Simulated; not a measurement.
Sr$_{4}$GaSi$_{3}$ (space group Pmm2)

```
CELL_PARAMETERS angstrom
      4.14618     0.00000     0.00000
      0.00000     4.78769     0.00000
      0.00000     0.00000    11.51683
ATOMIC_POSITIONS crystal
  Sr 0.00000 0.00000 0.36447
  Sr 0.00000 0.50000 0.85905
  Sr 0.50000 0.50000 0.13933
  Sr 0.50000 0.00000 0.63869
  Ga 0.00000 0.00000 0.06275
  Si 0.00000 0.50000 0.56294
  Si 0.50000 0.50000 0.43949
  Si 0.50000 0.00000 0.93327
```

This relaxed cell (volume V₀) is scaled evenly in all directions, its shape held. The atoms relax within the cell's symmetry.

Level of theory: r2SCAN (plane waves to 500 eV, PAW, scalar-relativistic). k mesh 11×10×4 (Γ-centred), Fermi-Dirac smearing 0.05 eV. Energies are smeared free energies. Stress and pressure are positive under compression. With the shape held, the modulus is that of even scaling; a crystal free to change shape is softer. Sr4GaSi3 was relaxed with its symmetry unable to fall. This structure of Sr4GaSi3 comes from the Materials Project and wasn't matched to a measured cell, so whether it has been observed is unchecked. ΔE is measured from the relaxed starting cell. The last digit holds for this mesh only.

```
V (Å³/atom)  ΔE (meV/atom)
-----------  -------------
24.005               132.8
24.919            withheld
25.834                42.3
26.748                17.7
27.663                 4.2
28.577                 0.0
29.491                 3.7
30.406                14.2
31.320                30.2
32.235                50.9
33.149                75.6
```

Problem. Fit a third-order Birch-Murnaghan form (E₀, V₀, B₀, B₀′ free) to the given rows and predict ΔE at V = 24.919.

Solution. Least squares on the 10 given rows: ΔE = E₀ + (9V₀B₀/16)·y²·[2 + (B₀′ − 4)y], y = (V₀/V)^(2/3) − 1, with V₀ = 28.579 Å³/atom, B₀ = 42.93 GPa (160.2 GPa = 1 eV/Å³; the term in eV is multiplied by 1000), B₀′ = 4.22, E₀ = 0.08 meV/atom; root-mean-square residual 0.07 meV/atom. At 24.919 the fit gives 79.8 meV/atom; the calculation gives 79.8 meV/atom, the same to the digits shown. For the pressure the fit gives 7.9 GPa against the computed 7.9 GPa.

(Under strain, the slope of the energy per volume gives the stress and its curvature an elastic modulus.)
